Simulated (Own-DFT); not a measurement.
# Same atoms, different arrangement: C16Si16, 32 atoms

These are calculations, not measurements. They come from Own-DFT, an in-house plane-wave density functional program, since retired, whose code no person has reviewed. Each row is one single-point run on a periodic cell that was not relaxed, without spin or spin-orbit coupling.

Settings of every run: PBE; PseudoDojo norm-conserving scalar-relativistic files; cutoff 42 hartree; 5 x 5 x 3 k mesh centred on Gamma; Fermi-Dirac smearing of 0.1 eV.

Known limits: forces on such cells passed a denser k mesh, each cell not checked; stress not checked against mesh or cutoff.

All cells hold the same atoms in the same cell, with vectors in Å (6.165, 0.000, 0.000); (-3.083, 5.339, 0.000); (0.000, 0.000, 10.068). Every atom was moved at random from its ideal site; u is the rms move along one axis. E is the free energy of the cell above the lowest run. The arrangements:

- A: 2H SiC
- B: 4H SiC

| arrangement | u (Å) | E (eV) | P (GPa) |
|---|---|---|---|
| A | 0.0295 | 0.491 | 3.79 |
| A | 0.0313 | 0.594 | 3.93 |
| A | 0.0318 | 0.610 | 4.04 |
| A | 0.0524 | 2.012 | 4.78 |
| A | 0.0531 | 2.966 | 5.57 |
| A | 0.0615 | 3.397 | 5.55 |
| B | 0.0277 | 0.000 | 3.47 |
| B | 0.0289 | 0.183 | 3.52 |
| B | 0.0324 | 0.453 | 3.80 |
| B | 0.0581 | 3.148 | 6.24 |
| B | 0.0587 | 2.741 | 5.62 |
| B | 0.0617 | 3.162 | 5.91 |

Question: once the cost of the random moves is taken out, how do the arrangements rank?

## Worked answer

Fit E = a + b u², with one b for all and one a for each arrangement, and with residuals divided by u², since the noise grows with the moves. Then b = 1055 eV/Å², the scatter at u = 0.04 Å is 0.15 eV, and against A:

- B: -0.29 ± 0.07 eV (lower)

These are energies of unrelaxed cells. Relaxing the atoms lowers the strained arrangements most, so the gaps would shrink and small ones could change sign.
